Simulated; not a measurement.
CdAu3 (Cu3Au type)

```yaml
crystal:
  lattice:
    - [4.11969, 0.00000, 0.00000]
    - [0.00000, 4.11969, 0.00000]
    - [0.00000, 0.00000, 4.11969]
  atoms:
    - { symbol: Cd, position: [0.00000, 0.00000, 0.00000] }
    - { symbol: Au, position: [0.00000, 0.50000, 0.50000] }
    - { symbol: Au, position: [0.50000, 0.00000, 0.50000] }
    - { symbol: Au, position: [0.50000, 0.50000, 0.00000] }
```

The volume is varied about the relaxed value V₀ at fixed cell shape. Symmetry pins the atoms to their sites.

All values below come from PBEsol (plane waves to 420 eV, PAW, scalar-relativistic). k mesh 11×11×11 (Γ-centred), Fermi-Dirac smearing 0.05 eV. E stands for the smeared free energy. Compression counts positive. CdAu3 was relaxed with its symmetry unable to fall. Spin-orbit coupling is left out, though Au is heavy. The relaxation of CdAu3 began in P4/mmm and ended in this group. This structure of CdAu3 comes from the Materials Project and wasn't matched to a measured cell, so whether it has been observed is unchecked. ΔE is measured from the relaxed starting cell. The last digit holds for this mesh only.

| V (Å³/atom) | ΔE (meV/atom) |
|---|---|
| 15.732 | 101.7 |
| 16.023 | 67.8 |
| 16.314 | 41.7 |
| 16.606 | withheld |
| 16.897 | 9.6 |
| 17.188 | 2.3 |
| 17.480 | 0.0 |
| 17.771 | 2.1 |
| 18.062 | 8.3 |
| 18.354 | 18.0 |
| 18.645 | 30.8 |
| 18.936 | 46.5 |
| 19.228 | 64.7 |

Q: Fit a third-order Birch-Murnaghan form (E₀, V₀, B₀, B₀′ free) to the given rows and predict ΔE at V = 16.606.

A: Least squares on the 12 given rows: ΔE = E₀ + (9V₀B₀/16)·y²·[2 + (B₀′ − 4)y], y = (V₀/V)^(2/3) − 1, with V₀ = 17.479 Å³/atom, B₀ = 147.1 GPa (160.2 GPa = 1 eV/Å³; the term in eV is multiplied by 1000), B₀′ = 5.78, E₀ = -0.01 meV/atom; root-mean-square residual 0.03 meV/atom. At 16.606 the fit gives 22.5 meV/atom; the calculation gives 22.5 meV/atom, the same to the digits shown. For the pressure the fit gives 8.7 GPa against the computed 8.8 GPa.

(Under strain, the slope of the energy per volume gives the stress and its curvature an elastic modulus.)
